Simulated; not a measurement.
# LiGeH3 and its competing phases

The calculation used an electronic-structure code, DFT PBE, scalar-relativistic, plane waves, PAW. Settings: cutoff 420 eV, Γ-centred meshes spaced at most about 0.3 Å⁻¹, and about 0.25 Å⁻¹ or finer for metals (2π included), Gaussian smearing. No spin polarisation.

Formation energies are uncorrected and refer to the elements' standard structures at the same level (H₂ as a molecule).

Temperature and zero-point effects are left out. No dispersion correction is applied, so the spacing and binding between layers, chains or molecules are poorly described (LiGeH3 P4mm). With hydrogen, zero-point motion can shift formation energies by some tens of meV/atom.

The competitors are the elements and 6 reference phases of this chemical system (from databases or known types: GeH4, Li15Ge4, Li3Ge, Li9Ge4, LiGe, LiH), relaxed at the same level; other known phases may be missing.

The candidate was reached from: NdSiPt3 type (P4mm).

```yaml
crystal:
  lattice:
    - [3.95483, 0.00000, 0.00000]
    - [0.00000, 3.95483, 0.00000]
    - [0.00000, 0.00000, 5.34115]
  atoms:
    - { symbol: Li, position: [0.50000, 0.50000, 0.36024] }
    - { symbol: Ge, position: [0.00000, 0.00000, 0.21970] }
    - { symbol: H, position: [0.50000, 0.00000, 0.25231] }
    - { symbol: H, position: [0.00000, 0.50000, 0.25231] }
    - { symbol: H, position: [0.00000, 0.00000, 0.52365] }
```

The lowest competing mixture at this composition:

```tsv
phase	space group	source	share of atoms	ΔE_f (eV/atom)
Ge	-	element	0.2000	-0.0032
H₂ gas	-	element	0.4000	0.000
LiH	Fm-3m (No. 225)	textbook type	0.4000	-0.417
```

The lowest database cell of Ge (-0.0032) lies slightly below the reference, hence the non-zero entry.

Task: What are the hull's energy here, the candidate's formation energy and its margin?

Result: The hull lies at -0.167 eV/atom, the weighted sum of the last column. The candidate has 0.154 eV/atom, which is 0.32 eV/atom above it. The candidate matches no cell in the subsets of the Crystallography Open Database and the Materials Project at hand. Such a cell could exist only far from equilibrium.
